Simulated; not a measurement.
ThTl in the NaTl-type structure

Method: PBEsol, scalar-relativistic; no spin polarisation; PAW, 420 eV, Γ-centred 8×8×8 mesh, 0.05 eV Gaussian smearing; PAW files: the program's generated set soft_2.

```
Th Tl
1.0
     0.00000    3.85621    3.85621
     3.85621    0.00000    3.85621
     3.85621    3.85621    0.00000
Th Tl
2 2
Direct
  0.75000 0.75000 0.75000
  0.50000 0.50000 0.50000
  0.00000 0.00000 0.00000
  0.25000 0.25000 0.25000
```

This is a trial structure; measured cells of the compound in the Crystallography Open Database are in space group Pbcm.

Task: Which orbitals carry the states at the Fermi level, and how many states are there?

Result: Within 0.1 eV of it: Th 6d 58 %, Th 5f 18 %, Tl 6p 13 % (shares among the projected shells; no valence p shell of Th is among them). The density of states at the Fermi level is about 6 states/eV per cell, averaged over 0.3 eV.

Density of states (tetrahedra, averaged over 0.3 eV; states/eV per cell of 4 atoms; energy in eV from the Fermi level; projections on Löwdin-orthogonalised atomic orbitals, summed over sites):

```csv
E,total,Th 5f,Th 6d,Tl 6p,Tl 6s,Th 7s
-7.60,1.0,0.0,0.1,0.1,0.6,0.1
-7.30,1.7,0.0,0.2,0.2,1.0,0.1
-7.00,1.9,0.0,0.4,0.3,1.1,0.0
-6.70,0.6,0.0,0.1,0.1,0.3,0.0
-6.40,1.1,0.0,0.3,0.2,0.6,0.0
-6.10,2.1,0.0,0.5,0.3,1.1,0.1
-5.80,1.2,0.0,0.3,0.2,0.7,0.0
-5.50,0.8,0.0,0.2,0.1,0.4,0.0
-5.20,0.5,0.0,0.1,0.1,0.3,0.0
-4.90,0.3,0.0,0.1,0.0,0.2,0.0
-4.60,0.2,0.0,0.0,0.0,0.1,0.0
-4.30,0.1,0.0,0.0,0.0,0.1,0.0
-4.00,0.1,0.0,0.0,0.0,0.1,0.0
-3.70,0.0,0.0,0.0,0.0,0.0,0.0
-3.40,0.0,0.0,0.0,0.0,0.0,0.0
-3.10,0.4,0.0,0.1,0.2,0.0,0.1
-2.80,3.0,0.1,0.9,1.3,0.1,0.5
-2.50,4.0,0.1,1.8,1.6,0.0,0.3
-2.20,3.5,0.2,1.5,1.4,0.0,0.2
-1.90,1.8,0.1,0.7,0.8,0.0,0.1
-1.60,1.2,0.1,0.5,0.4,0.1,0.1
-1.30,1.7,0.1,0.7,0.4,0.2,0.1
-1.00,2.3,0.2,1.1,0.5,0.2,0.2
-0.70,4.6,0.4,2.7,0.6,0.2,0.4
-0.40,5.6,0.7,3.7,0.7,0.1,0.2
-0.10,6.2,1.0,3.8,0.8,0.2,0.2
0.20,6.0,1.3,3.2,0.7,0.3,0.2
0.50,5.1,1.8,2.4,0.4,0.2,0.1
0.80,7.1,3.6,2.4,0.6,0.1,0.2
1.10,10.3,6.6,2.2,0.9,0.1,0.2
1.40,13.9,11.1,1.4,0.8,0.1,0.1
1.70,9.8,7.7,1.1,0.6,0.1,0.1
2.00,17.5,14.7,1.5,0.8,0.1,0.1
2.30,12.4,10.6,1.5,0.1,0.1,0.0
2.60,10.1,8.5,0.7,0.2,0.6,0.1
2.90,12.5,11.0,0.7,0.4,0.2,0.1
3.20,6.9,4.6,1.5,0.5,0.1,0.0
3.50,3.1,1.4,1.1,0.3,0.1,0.0
3.80,3.3,1.1,1.5,0.3,0.2,0.1
4.10,5.2,1.3,2.4,0.8,0.4,0.2
4.40,4.3,0.9,1.9,0.8,0.3,0.2
4.70,3.2,0.5,1.6,0.8,0.1,0.1
5.00,3.9,0.5,1.8,1.3,0.1,0.1
5.30,3.6,0.5,1.7,1.1,0.1,0.2
```

No spin–orbit coupling, a notable omission for heavy elements.

Timing: the PBEsol single point behind this (4 atoms in its input) took 15 s (wall time) on 4 threads (processor not recorded). The command was `dft run input.yaml --threads 4 --pin off --max-ram 4096MiB --backend cpu --events-out ev --progress --plain --runs-dir out`. The program was a development build.
